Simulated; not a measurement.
SnMo2C:
```yaml
crystal:
  lattice:
    - [3.15805, 0.00000, 0.00000]
    - [-1.57903, 2.73496, 0.00000]
    - [0.00000, 0.00000, 13.37251]
  atoms:
    - { symbol: Sn, position: [0.33333, 0.66667, 0.75000] }
    - { symbol: Sn, position: [0.66667, 0.33333, 0.25000] }
    - { symbol: Mo, position: [0.33333, 0.66667, 0.08106] }
    - { symbol: Mo, position: [0.66667, 0.33333, 0.58106] }
    - { symbol: Mo, position: [0.66667, 0.33333, 0.91894] }
    - { symbol: Mo, position: [0.33333, 0.66667, 0.41894] }
    - { symbol: C, position: [0.00000, 0.00000, 0.00000] }
    - { symbol: C, position: [0.00000, 0.00000, 0.50000] }
```

Relaxed with PBEsol. Special points in fractions of this cell's reciprocal vectors: Γ (0.000, 0.000, 0.000); M (0.500, 0.000, 0.000); K (0.333, 0.333, 0.000); A (0.000, 0.000, 0.500); L (0.500, 0.000, 0.500); H (0.333, 0.333, 0.500).

Question: List the band energies nearest the Fermi level at these points for PBEsol with spin–orbit coupling in a plane-wave PAW code.

Answer: In eV from the Fermi level; about four levels below and three above (degenerate sets whole), none deeper than 8.9 eV; points with the same levels are listed once.

```json
[
 {"k": "Γ", "below": "-0.26 -0.26 -0.25 -0.25", "above": "1.05 1.05 1.06 1.06"},
 {"k": "M", "below": "-3.00 -3.00 -0.09 -0.09", "above": "0.16 0.16 0.46 0.46"},
 {"k": "K", "below": "-0.05 -0.05 -0.04 -0.04", "above": "0.15 0.15 1.40 1.40"},
 {"k": "A", "below": "-0.35 -0.35 -0.35 -0.35 -0.35 -0.35 -0.35 -0.35", "above": "1.06 1.06 1.06 1.06"},
 {"k": "L", "below": "-3.00 -3.00 -3.00 -3.00", "above": "0.17 0.17 0.17 0.17"},
 {"k": "H", "below": "-1.17 -1.17 -1.10 -1.10", "above": "0.43 0.43 0.45 0.45"}
]
```

Space group P6_3/mmc. The start of the workflow was typed in or built on a structure type; neither database checked (COD, Materials Project) lists it. Whether it is the stable phase at ambient conditions was not checked. The cell was relaxed with PBEsol under the symmetry of its start; its stability against distortions is not shown here. The run is not spin-polarised.

Potentials: the earlier of the program's two PAW sets. The files were generated under PBE; for other functionals the program regenerates the frozen cores, and for LDA and PBEsol the local potential too.
